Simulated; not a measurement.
A starting guess for InGaSbAs:

```
CELL_PARAMETERS angstrom
      4.29709     0.00000     0.00000
      0.00000     4.29709     0.00000
      0.00000     0.00000    12.15400
ATOMIC_POSITIONS crystal
  In 0.00000 0.00000 0.00000
  As 0.50000 0.00000 0.12426
  In 0.50000 0.50000 0.24852
  As 0.00000 0.50000 0.37277
  Ga 0.00000 0.00000 0.49777
  Sb 0.50000 0.00000 0.62352
  Ga 0.50000 0.50000 0.74926
  Sb 0.00000 0.50000 0.87500
```

Question: What pressure and largest force component does DFT-r²SCAN with PAW potentials find here?

Answer: 1.9 GPa and 1.54 eV/Å.

Question: Cell and atoms are relaxed under the start's symmetry. What changes?

Answer: The volume grows by 2.4 % and the energy changes by -39 meV/atom; space group Pmm2. Structure at the end of this first relaxation, on a coarse k-mesh:
```
CELL_PARAMETERS angstrom
      4.33810     0.00000     0.00000
      0.00000     4.32012     0.00000
      0.00000     0.00000    12.25654
ATOMIC_POSITIONS crystal
  In 0.00000 0.00000 0.00868
  As 0.50000 0.00000 0.13247
  In 0.50000 0.50000 0.25757
  As 0.00000 0.50000 0.38235
  Ga 0.00000 0.00000 0.49045
  Sb 0.50000 0.00000 0.61491
  Ga 0.50000 0.50000 0.74050
  Sb 0.00000 0.50000 0.86415
```

The start of the workflow was typed in or built on a structure type; neither database checked (COD, Materials Project) lists it. Its standing as an ambient phase is unchecked. The cell was relaxed with r²SCAN under the symmetry of its start; whether a distortion lowers the energy is not shown. Scalar-relativistic: spin–orbit coupling is off unless named, which matters more the heavier the elements.

Potentials: the earlier of the program's two PAW sets. The files were generated under PBE; for other functionals the program regenerates the frozen cores, and for LDA and PBEsol the local potential too.
